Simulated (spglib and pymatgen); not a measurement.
Space group Pm-3m (No. 221); a = 4.048 Å, b = 4.048 Å, c = 4.048 Å, α = 90.00°, β = 90.00°, γ = 90.00°

| atom | site | symmetry | x | y | z |
|---|---|---|---|---|---|
| Ba | 1b | m-3m | 0.5000 | 0.5000 | 0.5000 |
| Mo | 1a | m-3m | 0.0000 | 0.0000 | 0.0000 |
| O | 3d | 4/mm.m | 0.0000 | 0.0000 | 0.5000 |

Q: Expand the sites to the full conventional cell.

A: 5 atoms, in fractional coordinates:

```csv
atom,x,y,z
Ba,0.5000,0.5000,0.5000
Mo,0.0000,0.0000,0.0000
O,0.0000,0.0000,0.5000
O,0.0000,0.5000,0.0000
O,0.5000,0.0000,0.0000
```

The structure is the DFT-relaxed one (GGA, GGA+U or r2SCAN) of Materials Project entry mp-19322. By spglib and pymatgen, symprec 0.01 Å.
